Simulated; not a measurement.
Values for one crystal, relaxed and computed with LDA (plane waves, PAW); other levels are named.

| Property | Result |
|---|---|
| Volume per atom | 20.20 Å³ |
| Band gap | 5.96 eV (indirect) |
| Electronic dielectric constant ε∞ (DFPT) | 2.77 (xx), 2.80 (yy), 3.10 (zz) |
| Hole effective mass | 1.5, 2.6, 6.9 mₑ (principal values) |
| HSE06 gap on the LDA cell | 7.69 eV |
| Conduction-band minimum | at Γ |
| Pressure derivative B′ | 9.3 |

### Question
Pick the material that matches.
(A) MgO, rock salt
(B) SiO2, P3_121 (O on 6c, Si on 3a)
(C) BeCl2, Ibam (Be on 4a, Cl on 8j)
(D) ZnSe, zinc blende

### Answer
C, BeCl2, Ibam (Be on 4a, Cl on 8j)

The workflow started from a Materials Project entry (that database holds measured and hypothetical structures alike); the Crystallography Open Database files this formula in space group No. 72, but the cells were not matched. Whether it is the stable phase at ambient conditions was not checked. The cell was relaxed with LDA under the symmetry of its start; its stability against distortions is not shown here. A crystal of weakly bound chains computed without a dispersion correction: the cell and the soft elastic constants depend strongly on that.

Potentials: the later of the program's two PAW sets.
